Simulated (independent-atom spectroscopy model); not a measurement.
## Ion backscattering of YTlP₂Se₆

Material: YTlP₂Se₆, density 5.047 g/cm³ (from a DFT-relaxed cell). Calculated for a thin film: kinematic factor at the mean atomic weight, Rutherford cross section in the laboratory frame with L'Ecuyer screening, area = atoms × cross section. Energy loss, isotope splitting and nuclear resonances are left out, resolution is ideal, and atoms about as light as the ion give no peak.

Conditions: 2 MeV ⁴He ions, scattering angle 170°.

```
energy (keV)  assignment  relative intensity  kinematic factor  cross section (b/sr)
        1194           P                 6.3            0.5970                 0.286
        1635          Se               100.0            0.8176                  1.50
        1672           Y                21.9            0.8362                  1.98
        1850          Tl                93.9            0.9252                  8.48
```
